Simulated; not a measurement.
An unnamed-code run. Input:

Unnamed-code input:
```yaml
crystal:
  lattice:
    - [2.290017094, -0.2910823793, 5.733099709]
    - [1.8720492985, 5.332738198, 0.0]
    - [-4.9516503209, 0.0, 0.0]
  atoms:
    - { symbol: Si, position: [0.2259688923, 0.7751286571, 0.3293773682] }
    - { symbol: Si, position: [0.4325420645, 0.3435847454, 0.7631263696] }
    - { symbol: Si, position: [0.8804363368, 0.5947673117, 0.6407438152] }
    - { symbol: Si, position: [0.6894650592, 0.9721683527, 0.1556787018] }
    - { symbol: P, position: [0.3190698192, 0.0161525676, 0.8396023338] }
    - { symbol: P, position: [0.1229297836, 0.4113860088, 0.3797527429] }
    - { symbol: P, position: [0.5634868152, 0.6426974188, 0.2329767504] }
    - { symbol: P, position: [0.7583886986, 0.227820331, 0.6581958902] }
    - { symbol: Ru, position: [0.9992125305, 0.998094607, 0.0006460278] }
kpoints:
  mp_grid: { grid: [5, 5, 7] }
  band_path:
    path:
      - [[0.0, 0.0, 0.0], [0.5, 0.0, 0.0]]  # Γ-X
      - [[0.0, 0.5, 0.0], [0.0, 0.0, 0.0], [0.0, 0.0, 0.5]]  # Y-Γ-Z
      - [[-0.5, -0.5, 0.5], [0.0, 0.0, 0.0], [0.0, -0.5, 0.5]]  # R_2-Γ-T_2
      - [[-0.5, 0.0, 0.5], [0.0, 0.0, 0.0], [0.5, -0.5, 0.0]]  # U_2-Γ-V_2
      - [VBM, CBM]
    npoints: 16
hamiltonian:
  xc: r2scan
  pseudopotentials: { kind: paw }
scf:
  n_extra_bands: 18
  convergence: { dr2_threshold: 0.0000000001 }
  occupations: { method: fixed }
checkpoint: { write: static.run }
output:
  forces: true
  stress: true
  eigenvalues: true
  cutoff_correction: 700 eV
  dos:
    e_range: [-15.0, 12.0]
    de: 0.05
    nscf_kmesh: { grid: [8, 8, 10] }
    projected: { site_lists: { cell: [P, Ru, Si] } }
```

Output (shortened):

```
Pseudopotentials: kind: paw
Pseudopotential: Si, paw, valence charge 4
Pseudopotential: P, paw, valence charge 5
Pseudopotential: Ru, paw, valence charge 16
Functional definition: r2SCAN
Crystal: 9 atoms, lattice volume = 151.387 Å³
Basis set: ecut = 500 eV, 3845 PW (Γ), exchange–correlation on 192×180×160 points (64 copies of the dense FFT grid, shifted against one another)
Bands: 44, of which v1, the nominal top of the filled ones, is band 26 counted from 1 (25 counted from 0)
Symmetry: 1 space group operations
Space group: P1 (ITA 1), of the structure as read, at distance tolerance 5.3e-5 Å
k-points: 88 of 175 (time reversal used)
PAW frozen core: Si, regenerated for the run's functional
PAW frozen core: P, regenerated for the run's functional
PAW frozen core: Ru, regenerated for the run's functional
Initial wavefunctions: pseudopotential atomic-orbital guess
Eigensolver: davidson
Functional: x = r2scan, c = r2scan; τ floored in thin density (d = 2e-4 eV/Å³)
SCF iter   1: F=—  HF=-11487.215924 eV  |F-HF|=—  |Δ(HF+E_count)|=         —  Δρ=7.03e-3  dr2=5.49e-2  dr2_τ=9.15e-2  ethr=1.77e-3  ⟨swp⟩=5.0  Hψ=15889  notcnv=0  defer=1202
all-band conjugate gradients solve this SCF's bands
preconditioner: auto → Resta (q_TF=auto, 2.283 Å⁻¹)
SCF iter   2: F=—  HF=-11487.319226 eV  |F-HF|=—  |Δ(HF+E_count)|=   1.03e-1  Δρ=4.69e-3  dr2=2.44e-2  dr2_τ=1.80e-3  ethr=1.06e-4  ⟨swp⟩=2.9  Hψ=6672  notcnv=0  defer=1407
SCF iter   3: F=—  HF=-11487.319327 eV  |F-HF|=—  |Δ(HF+E_count)|=   1.01e-4  Δρ=2.86e-3  dr2=1.87e-2  dr2_τ=1.54e-3  ethr=4.70e-5  ⟨swp⟩=3.3  Hψ=4899  notcnv=0  defer=1408
SCF iter   4: F=—  HF=-11487.317477 eV  |F-HF|=—  |Δ(HF+E_count)|=   1.85e-3  Δρ=3.43e-4  dr2=1.34e-4  dr2_τ=1.23e-5  ethr=3.60e-5  ⟨swp⟩=2.1  Hψ=3868  notcnv=0  defer=1408
SCF iter   5: F=—  HF=-11487.317495 eV  |F-HF|=—  |Δ(HF+E_count)|=   1.76e-5  Δρ=1.41e-4  dr2=2.39e-5  dr2_τ=2.23e-6  ethr=2.57e-7  ⟨swp⟩=2.3  Hψ=5511  notcnv=0  defer=1408
SCF iter   6: F=—  HF=-11487.317506 eV  |F-HF|=—  |Δ(HF+E_count)|=   1.15e-5  Δρ=3.28e-5  dr2=1.86e-6  dr2_τ=9.15e-8  ethr=4.60e-8  ⟨swp⟩=2.6  Hψ=4769  notcnv=0  defer=1407
SCF iter   7: F=—  HF=-11487.317507 eV  |F-HF|=—  |Δ(HF+E_count)|=   3.23e-7  Δρ=6.08e-6  dr2=6.11e-8  dr2_τ=2.47e-9  ethr=3.57e-9  ⟨swp⟩=2.8  Hψ=5649  notcnv=0  defer=1407
SCF iter   8: F=—  HF=-11487.317507 eV  |F-HF|=—  |Δ(HF+E_count)|=   3.61e-8  Δρ=1.29e-6  dr2=3.41e-9  dr2_τ=2.03e-10  ethr=1.17e-10  ⟨swp⟩=2.1  Hψ=4897  notcnv=0  defer=1407
SCF iter  10: F=-11487.317507 eV  HF=-11487.317507 eV  |F-HF|=9.09e-12  |Δ(HF+E_count)|=  5.82e-11  Δρ=8.12e-8  dr2=1.33e-11  dr2_τ=1.02e-12  ethr=1.00e-12  ⟨swp⟩=16.6  Hψ=29471  notcnv=0
SCF 1 converged in 10 iterations: F = -11487.317507 eV  dr2 = 1.33e-11
NSCF: frozen V_eff on 112 k-points
NSCF: frozen V_eff on 112 k-points
NSCF: frozen V_eff on 112 k-points
NSCF: frozen V_eff on 112 k-points
NSCF: frozen V_eff on 112 k-points
NSCF: frozen V_eff on 60 k-points
NSCF: frozen V_eff on 44 k-points
NSCF: frozen V_eff on 45 k-points
NSCF: frozen V_eff on 22 k-points
NSCF: frozen V_eff on 21 k-points
NSCF: frozen V_eff on 14 k-points
NSCF: frozen V_eff on 8 k-points
NSCF: frozen V_eff on 14 k-points
NSCF: frozen V_eff on 8 k-points
NSCF: frozen V_eff on 14 k-points
NSCF: frozen V_eff on 10 k-points
NSCF: frozen V_eff on 4 k-points
NSCF: frozen V_eff on 133 k-points
NSCF: frozen V_eff on 324 k-points
SCF converged after 10 iterations
Free energy (F): -11487.317507 eV
Harris-Foulkes:  -11487.317507 eV  (|F-HF|=9.09e-12)
Internal energy: -11487.317507 eV  (E = F + TS)
E sigma→0 (E₀):  -11487.317507 eV
Estimated correction to a cutoff of 700 eV: -0.006683 eV
Fermi energy:    8.965226 eV
--- Per-component energies (eV) ---
  E_band       = -167.087447
  E_kinetic    = 967.861532
  E_local      = -2940.213755  (includes V_loc(G=0)·N_el)
  E_nonlocal   = 573.389664
  E_hartree    = 1098.845228
  E_xc         = -629.866580
  E_vxc        = -735.491907  (∫ρ·V_xc dr)
  E_paw        = -7859.646686  (= ΣΔE_a)
  E_vpaw       = -269.418869  (= ΣTr[D̂ρ^β])
  E_aug_tail   = 0.000123  (compensation charges beyond the density's cutoff)
  E_vtau       = 39.095361  (kinetic-family band-sum trace: ∫τ·v_τ [+ j·A + Jᵃ·Aᵃ] dr)
  E_ewald      = -2696.706976
  E_core_change = -0.980056  (= ΣΔE_core)
  E_smearing   =  0.000000  (= −TS)
  E_closure    = 0.000000  (closes the sum)
  Σ components = -11487.317507   (vs F -11487.317507, Δ=0.00e0)
  [band-id]    e_kinetic+e_local+e_nonlocal+2·e_hartree+e_vxc+e_vpaw+e_augmentation_tail+e_vtau = -167.087395   (vs E_band -167.087447, Δ=5.18e-5)
--- Forces (eV/Å), atoms counted from 1 ---
  atom   1  Si     0.00094917     0.00140906    -0.00048311
  atom   2  Si     0.00043430     0.00059746     0.00020392
  atom   3  Si     0.00001416     0.00138866     0.00004030
  atom   4  Si     0.00071219     0.00016803     0.00046751
  atom   5  P      0.00015436    -0.00160048     0.00006440
  atom   6  P     -0.00189052     0.00025191     0.00150820
  atom   7  P     -0.00060104     0.00021755    -0.00168749
  atom   8  P     -0.00033182    -0.00101973    -0.00019262
  atom   9  Ru     0.00056012    -0.00141594     0.00007721
  max |Σ_I F_I| component: 3.47e-6 eV/Å
--- Stress (GPa, compression-positive) ---
        0.010488       0.006553      -0.000597
        0.006553      -0.002915      -0.000527
       -0.000597      -0.000526      -0.005465
  P = ⅓ Tr σ = 0.0007 GPa (0.007 kbar)
  The stress holds the Pulay correction. Without it, at fixed plane waves, as pw.x and ABINIT print it: P = -0.0229 GPa
  The stress includes an estimate of the error left by incomplete SCF convergence (largest component  0.0000 GPa …
--- Band table (eV; the first three rows and the last of 88) ---
  k-point 0: bands = ["-64.7026", "-34.0408", "-33.9762", "-33.9198", "-5.3976", "-2.2607", "-2.1466", "-1.8049", "0.3196", "1.4779", "1.8719", "3.5580", "3.9017", "4.0573", "4.2779", "4.6850", "5.0588", "5.2551", "6.0147", "6.1223", "6.5417", "6.7944", "7.1596", "8.1420", "8.7002", "8.9652", "11.5557", "11.8259", "12.3162", "12.7002", "13.0319", "13.1981", "13.8204", "13.9235", "14.0336", "14.5579", "14.7504", "15.2258", "15.5335", "15.8922", "16.1389", "16.8092", "17.3120", "17.9168"]
  k-point 1: bands = ["-64.7026", "-34.0408", "-33.9762", "-33.9199", "-5.2675", "-2.5730", "-1.9760", "-1.8925", "0.4370", "1.3014", "1.7025", "3.2730", "3.9228", "4.0006", "4.3908", "4.9294", "5.1567", "5.4421", "5.7699", "6.6044", "6.6339", "7.0021", "7.6042", "7.8778", "8.5255", "8.8905", "11.2690", "11.4664", "11.9203", "12.4807", "12.8387", "13.3023", "13.6932", "14.0956", "14.4334", "14.7462", "15.0740", "15.5204", "15.7719", "16.2653", "16.6911", "16.8456", "17.2235", "17.9393"]
  k-point 2: bands = ["-64.7026", "-34.0408", "-33.9762", "-33.9200", "-4.8900", "-3.0134", "-2.2453", "-1.8165", "0.4107", "1.3307", "1.4825", "2.9986", "3.7519", "3.8750", "4.7129", "5.1072", "5.3658", "5.6120", "6.1132", "6.5586", "7.1229", "7.3457", "7.6130", "8.0385", "8.2719", "8.8066", "11.1136", "11.3764", "11.7248", "12.1500", "12.4258", "13.1596", "13.9940", "14.2437", "14.6718", "14.9405", "15.2860", "15.5273", "16.0621", "16.4396", "16.9714", "17.2202", "17.3567", "17.4478"]
  k-point 87: bands = ["-64.7026", "-34.0408", "-33.9762", "-33.9199", "-4.7037", "-3.2031", "-2.6193", "-2.0482", "0.4577", "1.6402", "1.9771", "3.4628", "4.0646", "4.2353", "4.6986", "4.9875", "5.3719", "5.7650", "6.1460", "6.5003", "6.9788", "7.2576", "7.6388", "7.8391", "8.1570", "8.5780", "10.9426", "11.2656", "11.4951", "11.6883", "12.1817", "12.5359", "13.0779", "13.3530", "13.9757", "14.3935", "14.7493", "15.3986", "16.0536", "16.1703", "16.3567", "17.3540", "17.9962", "18.4623"]
  band table: 44 of 44 bands, residual norms ≤ 1.0e-3 eV
```

Cost: about 20 core-minutes (a rough figure) on shared cores.

The workflow started from a Materials Project entry (that database holds measured and hypothetical structures alike); the Crystallography Open Database copy checked does not list it. With Si and P taken as one species the cell is close to the higher symmetry P-1; the ordering of Si and P removes the inversion centre. Whether it is the stable phase at ambient conditions was not checked. The cell was relaxed with r²SCAN under the symmetry of its start; its stability against distortions is not shown here. The run is not spin-polarised. Spin–orbit coupling is left out wherever it is not named.

Potentials: the later of the program's two PAW sets.

The unnamed code is a plane-wave DFT program.
